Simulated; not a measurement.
Data:

MgSe:
```cif
data_Mg2Se2
_chemical_formula_sum 'Mg2 Se2'
_space_group_name_H-M_alt 'P 1'
_space_group_IT_number 1
_cell_length_a 4.25696
_cell_length_b 4.25696
_cell_length_c 6.86484
_cell_angle_alpha 90.000
_cell_angle_beta 90.000
_cell_angle_gamma 120.000
loop_
_space_group_symop_operation_xyz
  'x, y, z'
loop_
_atom_site_label
_atom_site_type_symbol
_atom_site_fract_x
_atom_site_fract_y
_atom_site_fract_z
_atom_site_occupancy
Mg1 Mg 0.66667 0.33333 0.49805 1
Mg2 Mg 0.33333 0.66667 0.99805 1
Se1 Se 0.66667 0.33333 0.87695 1
Se2 Se 0.33333 0.66667 0.37695 1
```

This is the PBE-relaxed structure.

All from plane-wave PAW PBE, unless another level is named. Estimate the formation energy from the elements (no fitted shifts).

-1.26 eV/atom.

Give the band gap.

2.56 eV (direct).

What about the valence-band maximum?

at Γ.

Space group P6_3mc (wurtzite). The workflow started from a Materials Project entry (that database holds measured and hypothetical structures alike); the Crystallography Open Database copy checked does not list it. COD files the formula under space group No. 225, so this cell is another polymorph or a model. Its standing as an ambient phase is unchecked. The cell was relaxed with PBE under the symmetry of its start; its stability against distortions is not shown here. The references are the lowest solids computed at this level, not always the standard phases. Spin–orbit coupling is left out wherever it is not named.

Potentials: the earlier of the program's two PAW sets.
